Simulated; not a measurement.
Input file for the program:

Input:
```yaml
crystal:
  lattice:
    - [3.4321536908, 0.0, 0.0]
    - [0.0, 3.4321536908, 0.0]
    - [0.0, 0.0, 3.4321536908]
  atoms:
    - { symbol: V, position: [0.0, 0.0, 0.0] }
    - { symbol: Co, position: [0.5, 0.5, 0.0] }
    - { symbol: Co, position: [0.0, 0.5, 0.5] }
    - { symbol: Co, position: [0.5, 0.0, 0.5] }
kpoints:
  mp_grid: { grid: [12, 12, 12] }
  band_path:
    path:
      - [[0.0, 0.0, 0.0], [0.0, 0.5, 0.0], [0.5, 0.5, 0.0], [0.0, 0.0, 0.0], [0.5, 0.5, 0.5], [0.0, 0.5, 0.0]]  # Γ-X-M-Γ-R-X
      - [[0.5, 0.5, 0.5], [0.5, 0.5, 0.0]]  # R-M
    npoints: 18
basis: { xc_grid: 2 }
hamiltonian:
  xc: lda
  pseudopotentials: { paw: { folder: ./paw }, kind: paw }
scf:
  n_extra_bands: 8
  convergence: { dr2_threshold: 0.0000000001 }
  occupations: { method: gaussian, width: 0.1 }
checkpoint: { write: metal.run }
output:
  forces: true
  stress: true
  eigenvalues: true
  cutoff_correction: 700 eV
  dos:
    e_range: [-15.0, 12.0]
    de: 0.05
    nscf_kmesh: { grid: [18, 18, 18] }
    projected: { site_lists: { cell: [Co, V] } }
```

Output (shortened):

```
Pseudopotential: V, paw, valence charge 13
Pseudopotential: Co, paw, valence charge 17
Functional definition: SPW92
Crystal: 4 atoms, lattice volume = 40.430 Å³
Basis set: ecut = 420 eV, 751 PW (Γ), exchange–correlation on 48×48×48 points (8 copies of the dense FFT grid, shifted against one another)
Bands: 40, of which v1, the nominal top of the filled ones, is band 32 counted from 1 (31 counted from 0)
Symmetry: 48 space group operations
Space group: Pm-3m (ITA 221), of the structure as read, at distance tolerance 3.4e-5 Å
k-points: 84 of 1728
SCF iter   1: F=—  HF=-18050.531549 eV  |F-HF|=—  |Δ(HF+E_count)|=         —  Δρ=9.43e-2  dr2=2.48e0  ethr=3.10e-3  ⟨swp⟩=4.4  Hψ=10339  notcnv=0
preconditioner: auto → Kerker (q_TF=auto, 2.945 Å⁻¹)
SCF iter   2: F=—  HF=-18049.901146 eV  |F-HF|=—  |Δ(HF+E_count)|=   6.30e-1  Δρ=3.80e-2  dr2=5.58e-1  ethr=3.10e-3  ⟨swp⟩=3.1  Hψ=6065  notcnv=0  defer=174
SCF iter   3: F=—  HF=-18049.882935 eV  |F-HF|=—  |Δ(HF+E_count)|=   1.82e-2  Δρ=2.21e-2  dr2=1.86e-1  ethr=8.73e-4  ⟨swp⟩=2.1  Hψ=4369  notcnv=0  defer=174
SCF iter   4: F=—  HF=-18049.889154 eV  |F-HF|=—  |Δ(HF+E_count)|=   6.22e-3  Δρ=1.19e-2  dr2=4.67e-2  ethr=2.90e-4  ⟨swp⟩=2.0  Hψ=4102  notcnv=0  defer=174
SCF iter   5: F=—  HF=-18049.885813 eV  |F-HF|=—  |Δ(HF+E_count)|=   3.34e-3  Δρ=1.78e-3  dr2=7.90e-4  ethr=7.30e-5  ⟨swp⟩=2.0  Hψ=4045  notcnv=0  defer=174
SCF iter   6: F=—  HF=-18049.885544 eV  |F-HF|=—  |Δ(HF+E_count)|=   2.70e-4  Δρ=5.67e-4  dr2=9.87e-5  ethr=1.23e-6  ⟨swp⟩=2.1  Hψ=4554  notcnv=0  defer=174
SCF iter   7: F=—  HF=-18049.885514 eV  |F-HF|=—  |Δ(HF+E_count)|=   2.91e-5  Δρ=1.41e-4  dr2=8.50e-6  ethr=1.54e-7  ⟨swp⟩=2.0  Hψ=4593  notcnv=0  defer=174
SCF iter   8: F=—  HF=-18049.885515 eV  |F-HF|=—  |Δ(HF+E_count)|=   5.58e-7  Δρ=2.86e-5  dr2=3.68e-7  ethr=1.33e-8  ⟨swp⟩=2.0  Hψ=4655  notcnv=0  defer=174
SCF iter  12: F=-18049.885512 eV  HF=-18049.885512 eV  |F-HF|=2.18e-11  |Δ(HF+E_count)|=  4.37e-11  Δρ=2.08e-7  dr2=1.93e-11  ethr=1.00e-12  ⟨swp⟩=8.8  Hψ=15020  notcnv=0
SCF 1 converged in 12 iterations: F = -18049.885512 eV  dr2 = 1.93e-11
NSCF: frozen V_eff on 110 k-points
NSCF: frozen V_eff on 220 k-points
SCF converged after 12 iterations
Free energy (F): -18049.885512 eV
Harris-Foulkes:  -18049.885512 eV  (|F-HF|=2.18e-11)
Internal energy: -18049.870753 eV  (E = F + TS)
E sigma→0 (E₀):  -18049.878132 eV
Entropy (-TS):   -0.014759 eV (-3.690 meV/atom)
Estimated correction to a cutoff of 700 eV: -0.009257 eV
Fermi energy:    20.636776 eV
--- Per-component energies (eV) ---
  E_band       = -723.874429
  E_kinetic    = 1184.917378
  E_local      = -8550.811520  (includes V_loc(G=0)·N_el)
  E_nonlocal   = 1397.898941
  E_hartree    = 3813.259217
  E_xc         = -396.452325
  E_vxc        = -510.078142  (∫ρ·V_xc dr)
  E_paw        = -5594.770221  (= ΣΔE_a)
  E_vpaw       = -1872.320731  (= ΣTr[D̂ρ^β])
  E_aug_tail   = 0.000958  (compensation charges beyond the density's cutoff)
  E_ewald      = -9905.514084
  E_core_change = 1.600904  (= ΣΔE_core)
  E_smearing   = -0.014759  (= −TS)
  E_closure    =  0.000000  (closes the sum)
  Σ components = -18049.885512   (vs F -18049.885512, Δ=0.00e0)
  [band-id]    e_kinetic+e_local+e_nonlocal+2·e_hartree+e_vxc+e_vpaw+e_augmentation_tail = -723.874682   (vs E_band -723.874429, Δ=-2.53e-4)
--- Forces (eV/Å), atoms counted from 1 ---
  atom   1  V      0.00000000     0.00000000     0.00000000
  atom   2  Co     0.00000000     0.00000000     0.00000000
  atom   3  Co     0.00000000     0.00000000     0.00000000
  atom   4  Co     0.00000000     0.00000000     0.00000000
  max |Σ_I F_I| component: 0.0 eV/Å
--- Stress (GPa, compression-positive) ---
       -0.020729       0.000000       0.000000
        0.000000      -0.020729       0.000000
        0.000000       0.000000      -0.020729
  P = ⅓ Tr σ = -0.0207 GPa (-0.207 kbar)
--- Band table (eV; the first three rows and the last of 84) ---
  k-point 0: bands = ["-73.6069", "-73.5265", "-73.5265", "-43.1092", "-37.4200", "-37.4200", "-37.4200", "-37.2615", "-37.2615", "-37.2615", "-37.1099", "-37.1099", "-37.1099", "-17.2830", "-17.2830", "-17.2830", "11.7005", "15.3531", "15.3531", "15.8822", …
  k-point 1: bands = ["-73.6057", "-73.5277", "-73.5265", "-43.1094", "-37.4171", "-37.4171", "-37.4151", "-37.2624", "-37.2624", "-37.2618", "-37.1147", "-37.1119", "-37.1119", "-17.2871", "-17.2834", "-17.2834", "11.8024", "15.3999", "15.4177", "15.9264", …
  k-point 2: bands = ["-73.6021", "-73.5312", "-73.5264", "-43.1101", "-37.4086", "-37.4086", "-37.4007", "-37.2650", "-37.2650", "-37.2626", "-37.1290", "-37.1177", "-37.1177", "-17.2980", "-17.2844", "-17.2844", "12.1032", "15.5171", "15.6041", "16.0572", …
  k-point 83: bands = ["-73.5527", "-73.5527", "-73.5527", "-43.1016", "-37.4746", "-37.4214", "-37.4214", "-37.4214", "-37.1603", "-37.1603", "-37.1603", "-37.0947", "-37.0947", "-17.3151", "-17.3151", "-17.3151", "15.4480", "15.4480", "15.4480", "16.1507", …
```

Cost: very roughly 50 core-seconds on shared cores.

The workflow started from a Materials Project entry (that database holds measured and hypothetical structures alike); the Crystallography Open Database copy checked does not list it. With V and Co taken as one species the cell has the higher symmetry Fm-3m, so it may be an ordered model of a mixed-site phase. Whether it is the stable phase at ambient conditions was not checked. The cell was relaxed with LDA under the symmetry of its start; of distortions, only those at the zone centre were tested. The run is not spin-polarised.

Potentials: the earlier of the program's two PAW sets. The files were generated under PBE; for other functionals the program regenerates the frozen cores, and for LDA and PBEsol the local potential too.

The program is a plane-wave DFT code.
